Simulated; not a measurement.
A starting guess for BN:

```
CELL_PARAMETERS angstrom
      2.50399     0.00000     0.00000
     -1.25200     2.16852     0.00000
      0.00000     0.00000     6.66120
ATOMIC_POSITIONS crystal
  B  0.33333 0.66667 0.25000
  B  0.66667 0.33333 0.75000
  N  0.33333 0.66667 0.75000
  N  0.66667 0.33333 0.25000
```

Q: What pressure does r²SCAN+D4 in a plane-wave PAW code find here?

A: -1.6 GPa.

Q: Cell and atoms are relaxed under the start's symmetry. What changes?

A: The volume shrinks by 1.3 % and the energy changes by 0 meV/atom; space group P6_3/mmc. Structure at the end of this relaxation, on an 11×11×4 k-mesh:
```
CELL_PARAMETERS angstrom
      2.49881     0.00000     0.00000
     -1.24941     2.16403     0.00000
      0.00000     0.00000     6.60091
ATOMIC_POSITIONS crystal
  B  0.33333 0.66667 0.25000
  B  0.66667 0.33333 0.75000
  N  0.33333 0.66667 0.75000
  N  0.66667 0.33333 0.25000
```

The r²SCAN+D4 relaxation kept the symmetry of its start.

Potentials: the later of the program's two PAW sets.
